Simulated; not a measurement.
According to PBE in a plane-wave PAW code, KYTe2 in the trigonal phase (R-3m; K on 3b, Y on 3a, Te on 6c) relaxes to a = 4.498 Å, c = 24.725 Å. K has 6 nearest neighbours from 3.54 Å (octahedral); Y has 6 nearest neighbours from 3.11 Å (octahedral). Its formation energy from the elements is -1422 meV/atom, with no fitted shifts.

The Kohn–Sham gap is 1.33 eV (indirect). The valence maximum lies at Γ and the conduction minimum at F (3 equivalent valleys).

The workflow started from a Materials Project entry (that database holds measured and hypothetical structures alike); the Crystallography Open Database copy checked does not list it. Whether it is the stable phase at ambient conditions was not checked. The PBE relaxation kept the symmetry of its start; whether a distortion lowers the energy is not shown. No spin polarisation was allowed. The references are the lowest solids computed at this level, not always the standard phases. Spin–orbit coupling is left out wherever it is not named.

Potentials: the later of the program's two PAW sets.
